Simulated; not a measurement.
A relaxation computed with an electronic-structure code, from input to last step.

```yaml
crystal:
  lattice:
    - [7.0161565035, 0.0, 0.0]
    - [-3.5080782518, 6.076169769, 0.0]
    - [0.0, 0.0, 3.4430490896]
  atoms:
    - { symbol: Rb, position: [0.3333333333, 0.6666666667, 0.5] }
    - { symbol: Rb, position: [0.6666666667, 0.3333333333, 0.5] }
    - { symbol: Rh, position: [0.0, 0.0, 0.0], spin: 2.95 }
    - { symbol: F, position: [0.5996, 0.0, 0.0], spin: 0.39 }
    - { symbol: F, position: [0.4004, 0.4004, 0.0], spin: 0.39 }
    - { symbol: F, position: [0.0, 0.5996, 0.0], spin: 0.39 }
    - { symbol: F, position: [0.2418, 0.0, 0.5], spin: 0.36 }
    - { symbol: F, position: [0.7582, 0.7582, 0.5], spin: 0.36 }
    - { symbol: F, position: [0.0, 0.2418, 0.5], spin: 0.36 }
basis:
  ecutwfc: 420
kpoints:
  mp_grid: { grid: [3, 3, 6] }
hamiltonian:
  xc: pbe
scf:
  occupations: { method: gaussian, width: 0.1 }
  lower_state_search: "off"
output:
  forces: true
  stress: true
  eigenvalues: true
  populations: true
magnetization:
  spin_polarized: true
relax:
  adjacent_minimum: "off"
  f_tol: 0.04
  max_steps: 70
  cell: { stress_tol: 0.4 }
```

```bash
dft run input.yaml --threads 1 --pin off --max-ram 2560MiB --backend cpu --events-out ev --progress --plain --runs-dir out
```

The calculation used DFT PBE, scalar-relativistic, plane waves, PAW.

Of 10 frames 10 are shown, positions in Å and forces in eV/Å; the SCF threshold varies from step to step. Steps run on the plane waves of an earlier cell, with a Pulay correction in the pressure. The basis is chosen afresh for the last frame, the zero of the energies, and at times for earlier ones too; energy and pressure step there, also at an unchanged geometry.

```xyz
9
Lattice="7.0162 0.0000 0.0000 -3.5081 6.0762 0.0000 0.0000 0.0000 3.4430" Properties=species:S:1:pos:R:3:forces:R:3 pbc="T T T" step=1 free_energy_over_end_meV_per_atom=296.57 pressure_GPa=-3.08
Rb    0.0000    4.0508    1.7215    0.0000    0.0000    0.0000
Rb    3.5081    2.0254    1.7215    0.0000    0.0000    0.0000
Rh    0.0000    0.0000    0.0000    0.0000    0.0000    0.0000
F     4.2069    0.0000    0.0000    1.0810    0.0000    0.0000
F     1.4046    2.4329    0.0000   -0.5405   -0.9362    0.0000
F    -2.1034    3.6433    0.0000   -0.5405    0.9362    0.0000
F     1.6965    0.0000    1.7215   -2.0764    0.0000    0.0000
F     2.6598    4.6070    1.7215    1.0382    1.7982    0.0000
F    -0.8483    1.4692    1.7215    1.0382   -1.7982    0.0000
9
Lattice="6.9574 0.0000 0.0000 -3.4787 6.0253 0.0000 0.0000 0.0000 3.4541" Properties=species:S:1:pos:R:3:forces:R:3 pbc="T T T" step=2 free_energy_over_end_meV_per_atom=139.77 pressure_GPa=-2.15
Rb    0.0000    4.0168    1.7271    0.0000    0.0000    0.0000
Rb    3.4787    2.0084    1.7271    0.0000    0.0000    0.0000
Rh    0.0000    0.0000    0.0000    0.0000    0.0000    0.0000
F     4.3228    0.0000    0.0000    1.0910    0.0000    0.0000
F     1.3173    2.2816    0.0000   -0.5455   -0.9449    0.0000
F    -2.1614    3.7436    0.0000   -0.5455    0.9449    0.0000
F     1.4895    0.0000    1.7271   -0.7257    0.0000    0.0000
F     2.7339    4.7353    1.7271    0.3629    0.6285    0.0000
F    -0.7447    1.2899    1.7271    0.3629   -0.6285    0.0000
9
Lattice="6.8847 0.0000 0.0000 -3.4424 5.9624 0.0000 0.0000 0.0000 3.4309" Properties=species:S:1:pos:R:3:forces:R:3 pbc="T T T" step=3 free_energy_over_end_meV_per_atom=62.28 pressure_GPa=0.29
Rb    0.0000    3.9749    1.7154    0.0000    0.0000    0.0000
Rb    3.4424    1.9875    1.7154    0.0000    0.0000    0.0000
Rh    0.0000    0.0000    0.0000    0.0000    0.0000    0.0000
F     4.4692    0.0000    0.0000    0.9309    0.0000    0.0000
F     1.2078    2.0919    0.0000   -0.4655   -0.8062    0.0000
F    -2.2346    3.8704    0.0000   -0.4655    0.8062    0.0000
F     1.4100    0.0000    1.7154    0.2688    0.0000    0.0000
F     2.7374    4.7413    1.7154   -0.1344   -0.2328    0.0000
F    -0.7050    1.2211    1.7154   -0.1344    0.2328    0.0000
9
Lattice="6.8518 0.0000 0.0000 -3.4259 5.9338 0.0000 0.0000 0.0000 3.4700" Properties=species:S:1:pos:R:3:forces:R:3 pbc="T T T" step=4 free_energy_over_end_meV_per_atom=12.69 pressure_GPa=1.10
Rb    0.0000    3.9559    1.7350    0.0000    0.0000    0.0000
Rb    3.4259    1.9779    1.7350    0.0000    0.0000    0.0000
Rh    0.0000    0.0000    0.0000    0.0000    0.0000    0.0000
F     4.6383    0.0000    0.0000    0.3785    0.0000    0.0000
F     1.1067    1.9169    0.0000   -0.1892   -0.3278    0.0000
F    -2.3192    4.0169    0.0000   -0.1892    0.3278    0.0000
F     1.4249    0.0000    1.7350    0.2718    0.0000    0.0000
F     2.7134    4.6998    1.7350   -0.1359   -0.2354    0.0000
F    -0.7125    1.2340    1.7350   -0.1359    0.2354    0.0000
9
Lattice="6.8189 0.0000 0.0000 -3.4094 5.9053 0.0000 0.0000 0.0000 3.6163" Properties=species:S:1:pos:R:3:forces:R:3 pbc="T T T" step=5 free_energy_over_end_meV_per_atom=11.97 pressure_GPa=2.34
Rb    0.0000    3.9369    1.8082    0.0000    0.0000    0.0000
Rb    3.4094    1.9684    1.8082    0.0000    0.0000    0.0000
Rh    0.0000    0.0000    0.0000    0.0000    0.0000    0.0000
F     4.7918    0.0000    0.0000   -0.8296    0.0000    0.0000
F     1.0136    1.7555    0.0000    0.4148    0.7184    0.0000
F    -2.3959    4.1498    0.0000    0.4148   -0.7184    0.0000
F     1.4491    0.0000    1.8082    0.2336    0.0000    0.0000
F     2.6849    4.6504    1.8082   -0.1168   -0.2023    0.0000
F    -0.7245    1.2550    1.8082   -0.1168    0.2023    0.0000
9
Lattice="6.8943 0.0000 0.0000 -3.4471 5.9706 0.0000 0.0000 0.0000 3.6031" Properties=species:S:1:pos:R:3:forces:R:3 pbc="T T T" step=6 free_energy_over_end_meV_per_atom=3.95 pressure_GPa=-1.33
Rb    0.0000    3.9804    1.8015    0.0000    0.0000    0.0000
Rb    3.4471    1.9902    1.8015    0.0000    0.0000    0.0000
Rh    0.0000    0.0000    0.0000    0.0000    0.0000    0.0000
F     4.7528    0.0000    0.0000    0.1913    0.0000    0.0000
F     1.0708    1.8546    0.0000   -0.0957   -0.1657    0.0000
F    -2.3764    4.1160    0.0000   -0.0957    0.1657    0.0000
F     1.4635    0.0000    1.8015   -0.0585    0.0000    0.0000
F     2.7154    4.7032    1.8015    0.0293    0.0507    0.0000
F    -0.7317    1.2674    1.8015    0.0293   -0.0507    0.0000
9
Lattice="6.8561 0.0000 0.0000 -3.4280 5.9375 0.0000 0.0000 0.0000 3.5996" Properties=species:S:1:pos:R:3:forces:R:3 pbc="T T T" step=7 free_energy_over_end_meV_per_atom=1.72 pressure_GPa=-0.23
Rb    0.0000    3.9584    1.7998    0.0000    0.0000    0.0000
Rb    3.4280    1.9792    1.7998    0.0000    0.0000    0.0000
Rh    0.0000    0.0000    0.0000    0.0000    0.0000    0.0000
F     4.7426    0.0000    0.0000   -0.0009    0.0000    0.0000
F     1.0567    1.8303    0.0000    0.0004    0.0007    0.0000
F    -2.3713    4.1072    0.0000    0.0004   -0.0007    0.0000
F     1.4578    0.0000    1.7998    0.0099    0.0000    0.0000
F     2.6991    4.6750    1.7998   -0.0050   -0.0086    0.0000
F    -0.7289    1.2625    1.7998   -0.0050    0.0086    0.0000
9
Lattice="6.8561 0.0000 0.0000 -3.4280 5.9375 0.0000 0.0000 0.0000 3.5996" Properties=species:S:1:pos:R:3:forces:R:3 pbc="T T T" step=8 free_energy_over_end_meV_per_atom=0.39 pressure_GPa=-0.11
Rb    0.0000    3.9584    1.7998    0.0000    0.0000    0.0000
Rb    3.4280    1.9792    1.7998    0.0000    0.0000    0.0000
Rh    0.0000    0.0000    0.0000    0.0000    0.0000    0.0000
F     4.7426    0.0000    0.0000   -0.0005    0.0000    0.0000
F     1.0567    1.8303    0.0000    0.0003    0.0004    0.0000
F    -2.3713    4.1072    0.0000    0.0003   -0.0004    0.0000
F     1.4578    0.0000    1.7998    0.0111    0.0000    0.0000
F     2.6991    4.6750    1.7998   -0.0055   -0.0096    0.0000
F    -0.7289    1.2625    1.7998   -0.0055    0.0096    0.0000
9
Lattice="6.8253 0.0000 0.0000 -3.4126 5.9108 0.0000 0.0000 0.0000 3.6204" Properties=species:S:1:pos:R:3:forces:R:3 pbc="T T T" step=9 free_energy_over_end_meV_per_atom=-0.12 pressure_GPa=0.09
Rb    0.0000    3.9406    1.8102    0.0000    0.0000    0.0000
Rb    3.4126    1.9703    1.8102    0.0000    0.0000    0.0000
Rh    0.0000    0.0000    0.0000    0.0000    0.0000    0.0000
F     4.7186    0.0000    0.0000   -0.0044    0.0000    0.0000
F     1.0533    1.8244    0.0000    0.0022    0.0038    0.0000
F    -2.3593    4.0865    0.0000    0.0022   -0.0038    0.0000
F     1.4537    0.0000    1.8102    0.0155    0.0000    0.0000
F     2.6858    4.6519    1.8102   -0.0077   -0.0134    0.0000
F    -0.7269    1.2590    1.8102   -0.0077    0.0134    0.0000
9
Lattice="6.8253 0.0000 0.0000 -3.4126 5.9108 0.0000 0.0000 0.0000 3.6204" Properties=species:S:1:pos:R:3:forces:R:3 pbc="T T T" step=10 free_energy_over_end_meV_per_atom=0.00 pressure_GPa=0.07
Rb    0.0000    3.9406    1.8102    0.0000    0.0000    0.0000
Rb    3.4126    1.9703    1.8102    0.0000    0.0000    0.0000
Rh    0.0000    0.0000    0.0000    0.0000    0.0000    0.0000
F     4.7186    0.0000    0.0000   -0.0043    0.0000    0.0000
F     1.0533    1.8244    0.0000    0.0022    0.0037    0.0000
F    -2.3593    4.0865    0.0000    0.0022   -0.0037    0.0000
F     1.4537    0.0000    1.8102    0.0155    0.0000    0.0000
F     2.6858    4.6519    1.8102   -0.0077   -0.0134    0.0000
F    -0.7269    1.2590    1.8102   -0.0077    0.0134    0.0000
```

The start puts this composition into another compound's structure type, which needn't suit it. At the end the space group is P-62m (tolerance 0.05 Å).

Time: 4.2 min on 1 thread of Arm Neoverse V1 (shared host), peak memory 0.47 GiB.

The k mesh is coarse.